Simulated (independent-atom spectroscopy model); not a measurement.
## X-ray reflectivity of WO₃ / GaN

Model calculation of the specular X-ray reflectivity by Parratt recursion with Névot-Croce roughness and Henke factors; no beam divergence or background; θ is the grazing angle of incidence, not 2θ. Photon energy 8047.8 eV; layers from the top.

| layer | density (g/cm³) | thickness (nm) | roughness of its top (nm) |
| --- | --- | --- | --- |
| WO₃ | 7.02 | 1.64 | 0.55 |
| GaN | 6.15 | substrate | 0.44 |

```
θ (°)  log₁₀ R
  0.1    -0.01
 0.15    -0.02
  0.2    -0.03
 0.25    -0.04
  0.3    -0.06
 0.35    -0.52
  0.4    -1.09
 0.45    -1.44
  0.5    -1.71
 0.55    -1.94
  0.6    -2.14
 0.65    -2.32
  0.7    -2.48
 0.75    -2.63
  0.8    -2.77
 0.85    -2.90
  0.9    -3.02
 0.95    -3.14
    1    -3.25
 1.05    -3.36
  1.1    -3.47
 1.15    -3.57
  1.2    -3.67
 1.25    -3.77
  1.3    -3.87
 1.35    -3.97
  1.4    -4.07
 1.45    -4.16
  1.5    -4.26
 1.55    -4.35
  1.6    -4.45
 1.65    -4.54
  1.7    -4.64
 1.75    -4.74
  1.8    -4.84
 1.85    -4.93
  1.9    -5.03
 1.95    -5.13
    2    -5.23
 2.05    -5.34
```

The reflectivity stays below one half from 0.35° on. Away from its ends the grid shows no minima deeper than 0.02 in log₁₀ R, and log₁₀ R is -5.3 at 2.05°.
